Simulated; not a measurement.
Given:

Relaxed FeCo (CsCl type):

```xyz
2
Lattice="2.8451 0.0000 0.0000 0.0000 2.8451 0.0000 0.0000 0.0000 2.8451" Properties=species:S:1:pos:R:3 pbc="T T T"
Fe     0.0000     0.0000     0.0000
Co     1.4225     1.4225     1.4225
```

In each cell atom 2 (Co, nearest neighbour Fe at 2.464 Å; its periodic images, 2.8 Å or more away, move with it) moves by s·(-0.577, -0.577, -0.577) (towards the nearest neighbour), the rest being held.

Method: PBE (plane waves to 420 eV, PAW, scalar-relativistic). k mesh 13×13×13 (Γ-centred), Fermi-Dirac smearing 0.05 eV. E stands for the smeared free energy. With partly filled bands, energies and forces of such displacements shift with the k mesh and the smearing. FeCo was relaxed with its symmetry unable to fall. Relaxed FeCo ends ferromagnetic. Other magnetic orders were not checked, so this need not be the ground state. The zero of ΔE is the undisplaced structure.

The scan covers s from -0.490 to 0.490 Å in 11 points.

### Question
Is the energy the same for equal positive and negative displacements?

### Answer
Even: the same for both signs. With its periodic images moving along, the atom's site symmetry in this cell is m-3m.

### Question
What is the energy change at s = 0.490 Å?

### Answer
1036 meV/cell.

### Question
What force acts on the atom along the line at s = -0.490 Å?

### Answer
5.45 eV/Å.

### Question
What is the force constant k = d²E/ds² of this move at s = 0?

### Answer
6.33 eV/Å².

### Question
With two atoms in the cell this is the zone-centre optical mode. What wavenumber follows?

### Answer
245 cm⁻¹.

(For displaced atoms, the force is minus the slope of the energy, and its curvature is a force constant, which sets phonon frequencies.)
